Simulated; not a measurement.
A starting guess for GaP:

```xyz
2
Lattice="2.9626 0.0000 0.0000 0.0000 2.9626 0.0000 0.0000 0.0000 2.9626" Properties=species:S:1:pos:R:3 pbc="T T T"
Ga     0.0000     0.0000     0.0000
P      1.4813     1.4813     1.4813
```

Question: What pressure does plane-wave PAW PBE find here?

Answer: 31.8 GPa.

Question: Cell and atoms are relaxed under the start's symmetry. What changes?

Answer: The volume grows by 26.9 % and the energy changes by -280 meV/atom; space group Pm-3m. Structure at the end of this first relaxation, on a coarse k-mesh:
```xyz
2
Lattice="3.2074 0.0000 0.0000 0.0000 3.2074 0.0000 0.0000 0.0000 3.2074" Properties=species:S:1:pos:R:3 pbc="T T T"
Ga     0.0000     0.0000     0.0000
P      1.6037     1.6037     1.6037
```

The cell is a constructed one: a structure type filled with these elements; neither database checked (COD, Materials Project) lists it. It is not the phase usual at ambient conditions (space group No. 216). The cell was relaxed with PBE under the symmetry of its start; its stability against distortions is not shown here. Scalar-relativistic: spin–orbit coupling is off unless named, which matters more the heavier the elements.

Potentials: the earlier of the program's two PAW sets.
